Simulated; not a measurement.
Total density of states per atom from plane-wave PAW r²SCAN, in 0.25 eV bins, energy from the Fermi level:

(E (eV), states/eV/atom): (-7.85, 0.00); (-7.60, 0.00); (-7.35, 0.00); (-7.10, 0.00); (-6.85, 0.05); (-6.60, 0.27); (-6.35, 0.42); (-6.10, 0.42); (-5.85, 0.40); (-5.60, 0.35); (-5.35, 0.35); (-5.10, 0.33); (-4.85, 0.27); (-4.60, 0.32); (-4.35, 0.30); (-4.10, 0.31); (-3.85, 0.37); (-3.60, 0.40); (-3.35, 0.42); (-3.10, 0.46); (-2.85, 0.49); (-2.60, 0.45); (-2.35, 0.45); (-2.10, 0.47); (-1.85, 0.51); (-1.60, 0.62); (-1.35, 0.38); (-1.10, 0.25); (-0.85, 0.20); (-0.60, 0.15); (-0.35, 0.12); (-0.10, 0.07); (0.15, 0.08); (0.40, 0.17); (0.65, 0.24); (0.90, 0.36); (1.15, 0.46); (1.40, 0.40); (1.65, 0.47); (1.90, 0.41); (2.15, 0.42); (2.40, 0.57); (2.65, 0.52); (2.90, 0.60); (3.15, 0.61); (3.40, 0.67); (3.65, 0.51); (3.90, 0.56); (4.15, 0.55); (4.40, 0.51); (4.65, 0.49)

Which of these materials gives this?
(A) MgAl2Ge2, P-3m1 (Mg on 1a, Al on 2d, Ge on 2d)
(B) ScAl3, Cu3Au type
(C) GaGeTe, R-3m (Ga on 6c, Ge on 6c, Te on 6c)
(D) AlCo, nearly CsCl type

A, MgAl2Ge2, P-3m1 (Mg on 1a, Al on 2d, Ge on 2d). Within 0.5 eV of the Fermi level: Ge 4p 45 %, Al 3p 17 %, Al 3s 15 %, Mg 3s 12 %, Ge 4s 6 %, outside the projected shells 7 %. Projections are on Löwdin-orthogonalised atomic valence shells; empty p or d shells of many metals are not among them.

The first step of the workflow began from a Materials Project structure, measured or hypothetical; the Crystallography Open Database copy checked does not list it. Whether it is the stable phase at ambient conditions was not checked. The r²SCAN relaxation kept the symmetry of its start; whether a distortion lowers the energy is not shown. Scalar-relativistic: spin–orbit coupling is off unless named, which matters more the heavier the elements.

Potentials: the later of the program's two PAW sets.
